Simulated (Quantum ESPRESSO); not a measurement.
## S: field gradients at the nuclei

```yaml
crystal:
  lattice:
    - [7.84837, 0.00000, 0.00000]
    - [-3.92419, 6.79689, 0.00000]
    - [0.00000, 0.00000, 4.37185]
  atoms:
    - { symbol: S, position: [0.10747, 0.10747, 0.50000] }
    - { symbol: S, position: [0.89253, 0.00000, 0.16667] }
    - { symbol: S, position: [0.00000, 0.89253, 0.83333] }
    - { symbol: S, position: [0.44971, 0.68979, 0.73359] }
    - { symbol: S, position: [0.31021, 0.75992, 0.40026] }
    - { symbol: S, position: [0.24008, 0.55029, 0.06692] }
    - { symbol: S, position: [0.68979, 0.44971, 0.26641] }
    - { symbol: S, position: [0.75992, 0.31021, 0.59974] }
    - { symbol: S, position: [0.55029, 0.24008, 0.93308] }
```
The cell comes from the Materials Project (a computed structure). It is S in P3₂21; whether this form has been observed was not checked. Stability against distortions was not tested. Forces on the atoms reach 0.24 eV/Å at this level.

Principal values are ordered |Vxx| ≤ |Vyy| ≤ |Vzz|, η = (Vxx − Vyy)/Vzz, and C_Q = eQVzz/h is given by its size. Cores are frozen. Against all-electron runs on small test molecules, this scheme's |Vzz| missed by −3 % on S. Static lattice: thermal averaging is not included.

Quadrupole moments taken as inputs (sizes, barn, from the tables of PySCF and pymatgen): ³³S 0.0678.

Question: What do the calculations give at each independent site (field gradients by PBE PAW (JTH datasets; density from pw.x of a modified build of Quantum ESPRESSO, gradients reconstructed from it by a script), 20 Ha, k-mesh 4×4×5 through Γ)?

Answer: 
| site | site symmetry | Vzz (a.u.) | η_Q | ∣C_Q∣ (MHz) |
|---|---|---|---|---|
| S1 (atoms 1, 2, 3) | 2 | -2.659 | 0.53 | 42.4 (³³S) |
| S2 (atoms 4, 5, 6, 7, 8, 9) | 1 | -2.666 | 0.53 | 42.5 (³³S) |
